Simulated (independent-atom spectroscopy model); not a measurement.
Calculated for a thin film: kinematic factor at the mean atomic weight, Rutherford cross section in the laboratory frame with L'Ecuyer screening, area = atoms × cross section. Energy loss, isotope splitting and nuclear resonances are left out, resolution is ideal, and atoms about as light as the ion give no peak. Conditions: 2 MeV ⁷Li ions, scattering angle 170°.

Q: Which composition gives this spectrum?

```csv
energy (keV),relative intensity
726,7.6
1211,28.9
1693,100.0
```

In this model the signal per atom, relative to the largest, is 0.0382 for the peak at 726, 0.144 for the peak at 1211, 1.00 for the peak at 1693.

A. ErFe₂Si₂
B. Er₃Fe₂Si₃
C. Er₂FeSi₂
D. Er₂FeSi₄

A: A. Assignments: 726 Si, 1211 Fe, 1693 Er. Intensity over signal per atom gives Si 7.6/0.0382 ≈ 200, Fe 28.9/0.144 ≈ 200, Er 100.0/1.00 ≈ 100, in the ratio 2 : 2 : 1.
